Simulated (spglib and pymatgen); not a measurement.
Na: hexagonal, a = 3.6888 Å, b = 3.6888 Å, c = 6.2692 Å, α = 90.00°, β = 90.00°, γ = 120.00°.

### Question
Compute d for (203) and (2 -2 3) and their interplanar angle.

### Answer
d(203) = 1.269 Å, d(2 -2 3) = 1.269 Å, angle between normals 46.8°; both lie in the zone [3 0 -2].

### Question
Compute d for (130) and (2 2 -1) and their interplanar angle.

### Answer
d(130) = 0.886 Å, d(2 2 -1) = 0.912 Å, angle between normals 18.1°; both lie in the zone [-3 1 -4].

### Question
Give the spacings of the planes (032) and (031) and the angle between them.

### Answer
d(032) = 1.008 Å, d(031) = 1.050 Å, angle between normals 9.1°; both lie in the zone [-1 0 0].

Coordinates from mp-10172 of the Materials Project (computed, not measured). Analysis: spglib and pymatgen, 0.01 Å.
